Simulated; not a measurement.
## HfBe: input and output

Input file of the program:

```yaml
crystal:
  lattice:
    - [0.0, 2.384595, 2.384595]
    - [2.384595, 0.0, 2.384595]
    - [2.384595, 2.384595, 0.0]
  atoms:
    - { symbol: Hf, position: [0.5, 0.5, 0.5] }
    - { symbol: Be, position: [0.0, 0.0, 0.0] }
  symmetry: { tolerance: 0.0003 }
kpoints:
  mp_grid: { grid: [12, 12, 12], shift: [0, 0, 0] }
  band_path:
    path:
      - [0.375, 0.375, 0.75]
      - [0.0, 0.0, 0.0]
      - [0.5, 0.5, 0.5]
      - [0.5, 0.25, 0.75]
      - [0.5, 0.0, 0.5]
    npoints: 13
magnetization:
  spin_polarized: false
scf:
  occupations: { method: fermi_dirac }
  lower_state_search: "off"
  max_iter: 200
hamiltonian:
  pseudopotentials: { kind: paw }
  xc: pbe
basis:
  ecutwfc: 420
  fft_grid_basis: typed
output:
  forces: true
  stress: true
  eigenvalues: true
  bader: true
  populations: true
  elf: true
  write_potential: true
  volumetric_format: npy
  dos:
    e_range: [-12, 8]
    de: 0.05
    projected: { site_lists: { Be: [Be], Hf: [Hf] } }
checkpoint:
  read: saved_state
```

The run starts from an earlier solution of this cell. 

Output (shortened):

```
Pseudopotentials: kind: paw
Pseudopotential: Hf, paw, valence charge 26, recommended cutoff 420 eV (normal), Hf.paw
Pseudopotential: Be, paw, valence charge 2, recommended cutoff 420 eV (normal), Be.paw
Functional definition: PBE
  exchange = pbe_x(kappa = kappa, mu = beta*pi^2/3)
  correlation = pbe_c(beta = beta)
Crystal: 2 atoms, lattice volume = 27.119 Å³
Basis set: ecut = 420 eV, 531 PW (Γ), exchange–correlation on 48×48×48 points (8 copies of the dense FFT grid, shifted against one another)
Bands: 18, of which v1, the nominal top of the filled ones, is band 14 counted from 1 (13 counted from 0)
Symmetry: 48 space group operations
Space group: Fm-3m (ITA 225), of the structure as read, at distance tolerance 9.0e-4 Å
k-points: 72 of 1728
Initial density: read from a saved state, or passed on in memory by an earlier SCF of this step, an earlier step, the calling program or the single point that the run made first
Functional: x = pbe(κ = 0.804, μ = 0.2195), c = pbe(β = 0.0667)
Free energy (F): -15812.9076 eV
Harris-Foulkes:  -15812.9076 eV  (|F-HF|=3.23e-9)
Internal energy: -15812.8540 eV  (E = F + TS)
E sigma→0 (E₀):  -15812.8808 eV
Entropy (-TS):   -0.0536 eV (-26.811 meV/atom)
Fermi energy:    17.7954 eV
--- Per-component energies (eV) ---
  E_band       = 40.1981
  E_kinetic    = 451.2171
  E_local      = -5374.8499  (includes V_loc(G=0)·N_el)
  E_nonlocal   = -1236.8795
  E_hartree    = 2536.7133
  E_xc         = -321.9672
  E_vxc        = -289.8122  (∫ρ·V_xc dr)
  E_paw        = -6989.3404  (= ΣΔE_a)
  E_vpaw       = 1417.0966  (= ΣTr[D̂ρ^β])
  E_aug_tail   =  0.0000  (compensation charges beyond the density's cutoff)
  E_ewald      = -4877.7474
  E_smearing   = -0.0536  (= −TS)
--- Stress (GPa, compression-positive) ---
       31.5020       0.0000       0.0000
        0.0000      31.5020       0.0000
        0.0000       0.0000      31.5020
  P = ⅓ Tr σ = 31.5020 GPa (315.020 kbar)
--- Löwdin populations: 2 sites ---
  site symbol       q [e]
     0     Hf     26.6666
     1     Be      0.8747
  spilling = 0.0164 (of n_electrons = 28.0000)
--- Bader charges: 2 sites ---
  site symbol  charge [e]  shift [e]
     0     Hf      0.7246     0.0047
     1     Be     -0.7246     0.0047
```

Total energies depend on the potentials used, so only differences within one code and one set of settings carry meaning.

Origin: a known structure type with other elements, at an estimated volume, so it need not be a known compound. Caveats: atoms or cell far from equilibrium.

Run time: the run behind this (2 atoms in its input) took 14 s of wall time on one thread (processor not recorded). The program was a development build.
